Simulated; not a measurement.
TiRh:
```yaml
crystal:
  lattice:
    - [2.96556, 0.00000, 0.00000]
    - [0.00000, 2.96556, 0.00000]
    - [0.00000, 0.00000, 3.40737]
  atoms:
    - { symbol: Ti, position: [0.50000, 0.50000, 0.50000] }
    - { symbol: Rh, position: [0.00000, 0.00000, 0.00000] }
```

Relaxed with PBE.

Question: Map the valence electron density (e/Å³), cut off at 5 on the plane through (0.500, 0.500, 0.500) spanned by u = [1, 0, 0] and v = [0, 1, 1] in lattice vectors, from PBE (plane waves, PAW).

Answer: x is the fraction of u, y of v (the angle between them is 90°; rows are the nearest grid lines); atoms in the plane: Ti at (0.00, 0.00), Rh at (0.50, 0.50).
```
|99982000000028999|
|99972000000027999|
|99941000000014999|
|76310000000001367|
|21100000000000112|
|00000000000000000|
|00000000000000000|
|00000011211000000|
|00001246664210000|
|00002599999520000|
|00013899999831000|
|00014999999941000|
|00014999999941000|
|00013899999831000|
|00002599999520000|
|00001246664210000|
|00000011211000000|
|00000000000000000|
|00000000000000000|
|21100000000000112|
|76310000000001367|
|99941000000014999|
|99972000000027999|
|99982000000028999|
```
Scale: ten equal steps from 0.180 (start of '0') to 5.00 (end of '9'), in the order '0123456789'; x runs from 0.000 to 1.00, y from 0.000 (bottom) to 1.00 (top).

The density is the valence pseudo-density with augmentation charge, so density and ELF within about 1 Å of a nucleus are not all-electron values.

Space group P4/mmm (L1₀ or tetragonal B2). The workflow started from a Materials Project entry (that database holds measured and hypothetical structures alike); the Crystallography Open Database files this formula in space group No. 123, but the cells were not matched. Its standing as an ambient phase is unchecked. The cell was relaxed with PBE under the symmetry of its start; of distortions, only those at the zone centre were tested. No spin polarisation was allowed.

Potentials: the later of the program's two PAW sets.
